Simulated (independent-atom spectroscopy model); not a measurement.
## Angle-resolved photoemission from 2.4 nm Ti on InP

Simulated: angle-resolved photoelectron peak ratio of a uniform film on a substrate, with effective attenuation lengths from TPP-2M inelastic mean free paths (nominal band gaps) corrected for elastic scattering by the single-scattering albedo, Dirac-Hartree-Slater cross sections, magic-angle geometry in the dipole approximation. Angles are from the surface normal. Film Ti (4.28 g/cm³) on InP (4.81 g/cm³), photon energy 9251.7 eV, peaks Ti 1s (film) and In 2p3/2 (substrate).

Attenuation lengths: 6.51 nm for the film peak in the film, 8.14 nm for the substrate peak in the film and 8.48 nm in the substrate.

The ratio is R = R∞·[1 − exp(−d/(L_f cos θ))]/exp(−d/(L_s cos θ)), with L_f and L_s the first two lengths and R∞ = 1.851 the ratio of the bulk signals, which holds the third.

| emission angle (°) | film/substrate ratio |
| --- | --- |
| 0 | 0.766 |
| 10 | 0.780 |
| 20 | 0.822 |
| 30 | 0.902 |
| 40 | 1.04 |
| 45 | 1.14 |
| 50 | 1.28 |
| 55 | 1.47 |
